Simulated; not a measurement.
# CmIr2

We look at CmIr2: a measured crystal structure (space group Fd-3m), with 6 atoms per cell. Source: COD entry 1524325; it may be a high-temperature, high-pressure or metastable form.

```
CELL_PARAMETERS angstrom
0.00000 3.78050 3.78050
3.78050 0.00000 3.78050
3.78050 3.78050 0.00000
ATOMIC_POSITIONS crystal
Ir 0.12500 0.12500 0.12500
Ir 0.62500 0.12500 0.12500
Ir 0.12500 0.12500 0.62500
Ir 0.12500 0.62500 0.12500
Cm 0.50000 0.50000 0.50000
Cm 0.75000 0.75000 0.75000
```

Numbers behind element symbols give the atom's place in this list.

Method: DFT, PBE+U, PAW, plane waves, scalar-relativistic.

```json
{"Hubbard term (Dudarev form)": "U − J = 3.2 eV on Cm f, on Löwdin-orthonormalised all-electron atomic orbitals", "Plane-wave cutoff": "420 eV", "k-point mesh": "5×5×5 (Γ-centred)", "Occupations": "Fermi–Dirac smearing, 0.1 eV", "Valence electrons": "104"}
```

The total moment includes the space between the atomic spheres.

Spin–orbit coupling is left out, so orbital moments of the f shell are missing. A static U favours moments and orbital order; the result depends on U and need not be the measured state. The U is a test value, not one fitted to this metal, and a U on a metal's d shells tends to overstate moments.

Only collinear orders within this cell were tried; the true ground state may need a larger cell. Sign patterns typed on Ir1 Ir2 Ir3 Ir4 Cm5 Cm6: ++++++, +---++, ++++--, +--+--, 000+00; other orders that fit weren't typed.

A plain SCF has the search for lower states switched off and ends at the first converged state.

Task: Predict the lowest-energy solution among 17 converged runs.

Result: Ferromagnetic, site moments Ir1 -0.08, Ir2 -0.08, Ir3 -0.08, Ir4 -0.08, Cm5 6.89, Cm6 6.89 μB, total 14.01 μB per cell, no gap on the k-mesh.

Task: By how much does the spin-unpolarised solution lie above it?

Result: 2093 meV/atom (12.56 eV per cell); the unpolarised solution has no gap on the mesh and a pressure of 3.3 GPa against 7.7 GPa.

Task: Start: a moment on one site alone, plain SCF [Ir4 1.00 μB]. Give the end state and its height above the lowest.

Result: It converges in 70 iterations to a state 2108 meV/atom above the lowest: ferromagnetic, site moments Ir1 0.02, Ir2 0.02, Ir3 0.02, Ir4 0.03, Cm5 1.21, Cm6 1.21 μB, total 2.52 μB per cell, no gap on the k-mesh. The program read a negative dielectric response at the close, so it may be a saddle point.

Launched as:
```sh
dft run input.yaml --threads 2 --pin off --max-ram 5120MiB --backend cpu --events-out ev --progress --plain --runs-dir out
```

Machine: 2 threads of Arm Neoverse V2, with other jobs on the host.

Task: Estimate the wall time and peak memory of the run “a moment on one site alone, plain SCF [Ir4 1.00 μB]” on this machine.

Result: 58 s, 0.64 GiB (70 iterations, 19 k-points after symmetry).
